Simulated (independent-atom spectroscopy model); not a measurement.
## Electron backscattering and penetration of LaGe₂Ru₂

Material: LaGe₂Ru₂, density 8.576 g/cm³ (from a DFT-relaxed cell). Simulated by single-scattering Monte Carlo in a thick homogeneous target (6000 tracks per energy, so values carry statistical noise): Dirac partial-wave elastic cross sections of free atoms and continuous slowing down by the Joy-Luo formula, without straggling or secondary electrons. Tracks are followed down to 3 % of the beam energy or 100 eV, whichever is larger.

Beam tilt 0° from the normal.

```tsv
beam (keV)	backscatter coefficient	mean exit energy / beam energy	depth holding 99 % of tracks (nm)	median deposition depth (nm)	radius holding 90 % of exits (nm)
10	0.37	0.73	370	110	190
25	0.38	0.74	1600	480	830
50	0.38	0.74	4900	1500	2700
```

Run: 3.3 s of CPU time on 1 thread of Intel(R) Xeon(R) Processor @ 2.60GHz (shared host), peak memory 0.87 GiB.
